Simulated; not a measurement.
The relaxed structure here is a generated cell of Ga: the first start was made by placing the elements on the sites of a structure type, and the end was not matched to a known phase here, so it may be hypothetical. Known forms of Ga include space group No. 64.

A relaxed structure of Ga. These are PBE (plane waves to 420 eV, PAW, scalar-relativistic) values and carry that method's errors.

```xyz
2
Lattice="4.4520 0.0000 0.0000 -2.2260 3.8556 0.0000 0.0000 0.0000 2.7618" Properties=species:S:1:pos:R:3 pbc="T T T"
Ga     0.0000     2.5704     0.0000
Ga     2.2260     1.2852     0.0000
```

Question: Determine the symmetry and give the standard cell with its independent sites.

Answer: Space group P6/mmm (No. 191); a = b = 4.452 Å, c = 2.762 Å, α = β = 90.00°, γ = 120.00°

```
atom  site  symmetry       x       y       z
----  ----  --------  ------  ------  ------
Ga      2c      -6m2  0.3333  0.6667  0.0000
```

Question: Give the shortest distances between elements (the closest pairs, up to four, under 3.6 Å).

Answer: Ga–Ga 2.57 Å.

```yaml
volume_per_atom: 23.70 Å³
density: 4.88 g/cm³
band_gap: no gap (metallic)
Density of states at the Fermi level: about 0.43 states/eV/atom (0.05 eV Fermi–Dirac broadening, 12×12×17 k-mesh)
```

No spin polarisation in the result.

The run could not lower the symmetry of its start; a shaken copy of this end point relaxes with PBE to Immm (No. 71), 0.11 eV/atom lower.
